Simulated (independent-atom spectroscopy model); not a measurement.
## Photoelectron survey of BaLu₂O₄

Material: BaLu₂O₄, density 8.932 g/cm³ (from a DFT-relaxed cell). Simulated survey. Each area is atoms × Dirac-Hartree-Slater cross section × dipole angular factor (unpolarised light) × TPP-2M mean free path, with flat transmission and tabulated elemental binding energies, so there are no chemical shifts. The TPP-2M gap parameter is set to 0, which shortens the paths if the solid is an insulator. Listed are full shells bound by more than 14 eV, with kinetic energy above 150 eV and area above 1 % of the strongest (a doublet is listed only if both partners pass the cuts on binding and kinetic energy, and then whole if its stronger partner passes 1 %); Auger lines and the 2s levels of N, O and F are left out, and shallow levels are bands in real solids.

Conditions: photon energy 1486.7 eV, 54.7° between source and analyser.

Peaks as binding energy (eV) (assignment, relative intensity): 14.8 (Ba 5p3/2, 2.6), 17.0 (Ba 5p1/2, 1.3), 26.7 (Lu 5p3/2, 8.4), 30.3 (Ba 5s, 1.4), 33.6 (Lu 5p1/2, 3.9), 57.3 (Lu 5s, 4.1), 89.9 (Ba 4d5/2, 21.6), 92.6 (Ba 4d3/2, 15.0), 178.6 (Ba 4p3/2, 16.2), 192.0 (Ba 4p1/2, 7.9), 196.3 (Lu 4d5/2, 100.0), 206.1 (Lu 4d3/2, 69.0), 253.5 (Ba 4s, 6.5), 359.2 (Lu 4p3/2, 51.2), 412.4 (Lu 4p1/2, 21.0), 506.8 (Lu 4s, 16.9), 532.0 (O 1s, 54.9), 780.5 (Ba 3d5/2, 96.1), 795.7 (Ba 3d3/2, 65.4), 1063.0 (Ba 3p3/2, 32.0), 1137.0 (Ba 3p1/2, 13.0), 1293.0 (Ba 3s, 6.7).

Q: How do the shares of the listed intensity compare with the atomic fractions?

A: Ba: 46.4 % of the intensity, 14.3 % of the atoms; Lu: 44.6 % of the intensity, 28.6 % of the atoms; O: 8.9 % of the intensity, 57.1 % of the atoms. Subshell cross sections and mean free paths differ from peak to peak.
